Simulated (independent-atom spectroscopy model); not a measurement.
X-ray reflectivity of AlAs / LiF / Nb / Si

Calculated: specular X-ray reflectivity by Parratt recursion with Névot-Croce roughness and Henke factors; no beam divergence or background; θ is the grazing angle of incidence, not 2θ. Photon energy 6930.3 eV; layers from the top.

```tsv
layer	density (g/cm³)	thickness (nm)	roughness of its top (nm)
AlAs	3.57	17.8	0.54
LiF	2.41	45.3	0.14
Nb	8.37	13.3	0.28
Si	2.33	substrate	0.82
```

(θ (°), log₁₀ R): (0.060, -0.01), (0.070, -0.01), (0.080, -0.01), (0.090, -0.01), (0.100, -0.01), (0.110, -0.01), (0.120, -0.01), (0.130, -0.02), (0.140, -0.02), (0.150, -0.02), (0.160, -0.02), (0.170, -0.02), (0.180, -0.02), (0.190, -0.03), (0.200, -0.03), (0.210, -0.03), (0.220, -0.04), (0.230, -0.04), (0.240, -0.04), (0.250, -0.05), (0.260, -0.08), (0.270, -0.08), (0.280, -0.07), (0.290, -0.12), (0.300, -0.45), (0.310, -0.15), (0.320, -0.10), (0.330, -0.14), (0.340, -0.27), (0.350, -0.71), (0.360, -0.33), (0.370, -0.17), (0.380, -0.19), (0.390, -0.29), (0.400, -0.43), (0.410, -0.40), (0.420, -0.30), (0.430, -0.28), (0.440, -0.35), (0.450, -0.49), (0.460, -0.57), (0.470, -0.48), (0.480, -0.43), (0.490, -0.47), (0.500, -0.62), (0.510, -0.93), (0.520, -1.23), (0.530, -1.11), (0.540, -0.98), (0.550, -1.01)

The reflectivity stays below one half from 0.44° on. Away from its ends the grid shows 5 minima deeper than 0.02 in log₁₀ R, and log₁₀ R is -1.0 at 0.55°.
